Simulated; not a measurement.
# Notes on TeC2Se2

```yaml
crystal:
  lattice:
    - [3.63002, 0.00000, 0.00000]
    - [-1.81501, 3.14369, 0.00000]
    - [-1.81501, 1.04790, 8.42837]
  atoms:
    - { symbol: C, position: [0.39806, 0.60194, 0.19418] }
    - { symbol: C, position: [0.60194, 0.39806, 0.80582] }
    - { symbol: Se, position: [0.21160, 0.78840, 0.63480] }
    - { symbol: Se, position: [0.78840, 0.21160, 0.36520] }
    - { symbol: Te, position: [0.00000, 0.00000, 0.00000] }
```

Level: r2SCAN, no spin polarisation; 500 eV; 10×10×10 Γ-centred mesh; fermi-dirac occupations (width 0.1 eV); the program, fixed geometry.

(1) What does the stress say?

(2) Metal or insulator?

(3) What is the formation energy?

(4) Where is the largest force?

(5) Describe some of the short contacts.

Origin: a known structure type with other elements, at an estimated volume, so it need not be a known compound. Caveats: many states at the Fermi level without spin polarisation, so a magnetic state may lie lower.

Answers

(1) The pressure is -12.9 GPa (compression positive), so with the atoms held at these fractions the cell would first shrink. The principal stresses -15.0, -11.8, -11.8 GPa differ, so its shape would change too.

(2) It is a metal, with about 3.9 states/eV a cell as the mean within 0.25 eV of the Fermi level, mostly Se p (50 %), Te p (25 %) and C p (15 %).

(3) 1.95 eV an atom against the elements' usual phases (free molecules for gases, crystals otherwise, with no correction for O₂ or N₂), so at this geometry it isn't bound against them. Relaxing would lower it.

(4) The largest is on Se4 (and as large on other atoms): 0.54 eV/Å, components (0.00, 0.00, -0.54). It makes 55° with the line to a nearest neighbour, C1 at 2.54 Å.

(5) C–Se at 2.54 Å: least valence density 0.34 e/Å³ and ELF 0.52 there. C–Te at 2.66 Å: least valence density 0.32 e/Å³ and ELF 0.50 there. Both are smooth PAW fields, read partly inside the augmentation spheres.

Timing: the run behind this (5 atoms in its input) took 80 s (wall time) on one thread (processor not recorded). The program was a development build.
